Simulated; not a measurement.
CdCl₂:
```xyz
3
Lattice="1.9538 1.1280 6.7500 -1.9538 1.1280 6.7500 0.0000 -2.2560 6.7500" Properties=species:S:1:pos:R:3 pbc="T T T"
Cd     0.0000     0.0000     0.0000
Cl     0.0000     0.0000     5.3153
Cl     0.0000     0.0000    14.9347
```

This is the PBE-relaxed structure.

Task: All from plane-wave PAW PBE, unless another level is named. Predict the electron effective mass.

Result: 0.41, 0.41, 0.64 mₑ (principal values).

Task: What about the formation energy from the elements (no fitted shifts)?

Result: -1.11 eV/atom.

Task: Predict the band gap.

Result: 3.65 eV (smallest direct gap 3.67 eV).

Task: Give the weight of the valence-edge state by species (Voronoi cells).

Result: Cl 89 %, Cd 11 %.

Task: And the conduction-band minimum?

Result: at Γ.

Task: What about the valence-band maximum?

Result: at T.

Space group R-3m. A made-up cell: these elements were put on the sites of a structure type; the Crystallography Open Database files this formula in space group No. 166, but the cells were not matched. Whether it is the stable phase at ambient conditions was not checked. Symmetry was held in the PBE relaxation; its stability against distortions is not shown here. The volume lies over 15 % above that of the usual cell of this phase: another minimum, or an error of the functional. A crystal of weakly bound layers computed without a dispersion correction: the cell and the soft elastic constants depend strongly on that. The references are the lowest solids computed at this level, not always the standard phases (solids in place of the gases). Spin–orbit coupling is left out wherever it is not named.

Potentials: the later of the program's two PAW sets.
